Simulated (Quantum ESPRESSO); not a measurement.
```
CELL_PARAMETERS angstrom
      3.64434     0.00000     0.00000
     -1.82217     3.15609     0.00000
      0.00000     0.00000     5.95717
ATOMIC_POSITIONS crystal
  Mg 0.00000 0.00000 0.00000
  Cl 0.33333 0.66667 0.22899
  Cl 0.66667 0.33333 0.77101
```
Geometry: a computed entry of the Materials Project; it was not checked against measured cells. It is MgCl2 in P-3m1; whether this form has been observed was not checked. Stability against distortions was not tested. The layers lie 3.2 Å apart; this gap hangs on dispersion, and neither it nor the stacking was checked against the measured crystal.

With PBE (a modified build of Quantum ESPRESSO; gradients by PAW reconstruction on its ground state; JTH PAW datasets, 25 Ha):

```tsv
quantity	PBE
Vzz Cl (a.u.)	-0.244
```

Cores are frozen. Against all-electron runs on small test molecules, this scheme's |Vzz| missed by −3 to −9 % on Cl. Mg had no test against all-electron runs. The structure is static (0 K, no zero-point motion).

Problem. What does the LDA, on its own JTH datasets and the same geometry, give?

Solution. 
```
quantity          LDA  LDA − PBE
-------------  ------  ---------
Vzz Cl (a.u.)  -0.261     -0.017
```

As single numbers, gradients under 0.02 a.u. lie near what cutoff and mesh leave (some 0.003 a.u. in our sweeps).
